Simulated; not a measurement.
## Fitting the PBE energy curve of RhSe2

```cif
data_structure
_symmetry_space_group_name_H-M 'Fm-3m'
_symmetry_Int_Tables_number 225
_cell_length_a 6.1836
_cell_length_b 6.1836
_cell_length_c 6.1836
_cell_angle_alpha 90.000
_cell_angle_beta 90.000
_cell_angle_gamma 90.000
_cell_volume 236.45
loop_
_atom_site_label
_atom_site_type_symbol
_atom_site_symmetry_multiplicity
_atom_site_Wyckoff_symbol
_atom_site_fract_x
_atom_site_fract_y
_atom_site_fract_z
_atom_site_occupancy
Rh1 Rh 4 a 0.00000 0.00000 0.00000 1
Se1 Se 8 c 0.25000 0.75000 0.75000 1
```

The cell comes from a database or a generator and needn't be the stable form of this composition.

The cell was scaled at fixed shape and fractions and run with an electronic-structure code, built-in PAW, cutoff 420 eV; PBE, k mesh 8 × 8 × 8 on the cell of 3 atoms, fermi-dirac occupations of 0.05 eV, no spin polarisation, no spin-orbit coupling. Energies are those that the program minimises, any entropy of the smearing included. For a metal such a mesh isn't converged to the digits shown.

```csv
V (Å³/atom),energy over the lowest row (meV/atom)
18.5217,10.26
18.9157,1.86
19.3098,0.00
19.7039,3.94
20.0980,13.02
20.4921,?
20.8861,44.29
```

Task: Fit the third-order Birch-Murnaghan form, give V0, B0 and B′, and predict the energy left open.

Result: With y = (V0/V)^(2/3), E = E0 + (9 V0 B0/16) [(y - 1)³ B′ + (y - 1)² (6 - 4y)]. Least squares through the rows shown give V0 = 19.2319 Å³/atom, E0 = -0.11 meV, B0 = 117.7 GPa (1 eV/Å³ = 160.218 GPa) and B′ = 4.92, with a largest miss of 0.01 meV. At V = 20.4921 the form with these constants gives 26.65 meV; the run gave 26.64 meV an atom.

Cost: the PBE equation of state behind this (3 atoms in its input) needed 11 s (wall time) on 2 threads of Arm Neoverse V2. The host was shared, so the time is rough. The program was a development build.
